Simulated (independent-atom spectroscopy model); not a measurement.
# X-ray reflectivity of CdTe / NiO / La / GaN

Model calculation of the specular X-ray reflectivity by Parratt recursion with Névot-Croce roughness and Henke factors; no beam divergence or background; θ is the grazing angle of incidence, not 2θ. Photon energy 6930.3 eV; layers from the top.

```
layer  density (g/cm³)  thickness (nm)  roughness of its top (nm)
 CdTe             5.24            50.7                        0.2
  NiO             6.41            44.9                       0.89
   La             5.56            38.8                       0.46
  GaN             6.15       substrate                       0.58
```

| θ (°) | log₁₀ R |
| --- | --- |
| 0.06 | -0.02 |
| 0.07 | -0.03 |
| 0.08 | -0.03 |
| 0.09 | -0.03 |
| 0.1 | -0.04 |
| 0.11 | -0.04 |
| 0.12 | -0.05 |
| 0.13 | -0.05 |
| 0.14 | -0.06 |
| 0.15 | -0.06 |
| 0.16 | -0.07 |
| 0.17 | -0.07 |
| 0.18 | -0.08 |
| 0.19 | -0.08 |
| 0.2 | -0.09 |
| 0.21 | -0.09 |
| 0.22 | -0.10 |
| 0.23 | -0.11 |
| 0.24 | -0.12 |
| 0.25 | -0.13 |
| 0.26 | -0.14 |
| 0.27 | -0.15 |
| 0.28 | -0.17 |
| 0.29 | -0.18 |
| 0.3 | -0.20 |
| 0.31 | -0.23 |
| 0.32 | -0.26 |
| 0.33 | -0.30 |
| 0.34 | -0.36 |
| 0.35 | -0.44 |
| 0.36 | -0.53 |
| 0.37 | -0.64 |
| 0.38 | -0.77 |
| 0.39 | -0.87 |
| 0.4 | -0.86 |
| 0.41 | -0.93 |
| 0.42 | -1.16 |
| 0.43 | -1.24 |
| 0.44 | -1.27 |
| 0.45 | -1.15 |
| 0.46 | -1.28 |
| 0.47 | -1.37 |
| 0.48 | -1.40 |
| 0.49 | -1.66 |
| 0.5 | -1.69 |
| 0.51 | -1.52 |
| 0.52 | -1.54 |
| 0.53 | -1.66 |
| 0.54 | -1.67 |
| 0.55 | -1.68 |
| 0.56 | -1.88 |
| 0.57 | -2.15 |
| 0.58 | -1.92 |
| 0.59 | -1.79 |
| 0.6 | -1.89 |
| 0.61 | -1.99 |
| 0.62 | -1.95 |
| 0.63 | -1.97 |
| 0.64 | -2.12 |
| 0.65 | -2.39 |

The reflectivity stays below one half from 0.33° on. Away from its ends the grid shows 4 minima deeper than 0.02 in log₁₀ R, and log₁₀ R is -2.4 at 0.65°. Above the critical angle this step would barely resolve the fastest fringes.
